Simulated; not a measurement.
A geometry of PbO$_{2}$ away from equilibrium: the start of the relaxation of a relaxed PbO2 cell, doubled along one cell vector, shaken by Gaussian noise of σ = 0.08 Å a coordinate. Calculation: PBE (plane waves to 420 eV, PAW, scalar-relativistic). Γ-centred k-mesh 8×4×5 on the run's cell (coarser than for final values), Fermi–Dirac smearing 0.05 eV.

```xyz
6
Lattice="3.4154 0.0000 0.0000 -3.4154 5.9156 0.0000 0.0000 0.0000 5.3588" Properties=species:S:1:pos:R:3:forces:R:3 pbc="T T T" free_energy=-26076.090 pressure_GPa=5.3
O      0.0421     2.1773     3.7290   -1.5698   -1.5477    0.6851
O     -1.7028     4.8674     3.6186   -0.7148   -0.1637    1.7026
O      1.6918     0.9552     1.5861   -0.0033   -0.3915    0.5931
O      0.0932     3.9899     1.6265   -0.9180   -0.7280   -1.2973
Pb    -0.0741    -0.1791     2.7373    1.0307    3.3534   -0.9712
Pb    -1.8115     2.8842     2.6268    2.1751   -0.5225   -0.7123
```

Positions in Å, forces in eV/Å, free energy of the cell in eV (comparable only within this code, potentials and settings). Largest force: 3.64 eV/Å, on Pb5 (atoms numbered as listed); the geometry lies 0.13 eV/atom above the end of its relaxation.

No spin polarisation in the result. No dispersion correction is included, so spacings between layers, chains or molecules are soft and tend to come out too large.

The end of the path is a generated cell of PbO2: the first start was made by a random draw of sites in a space group, and the end was not matched to a known phase here, so it may be hypothetical. Known forms of PbO2 include space group No. 136.
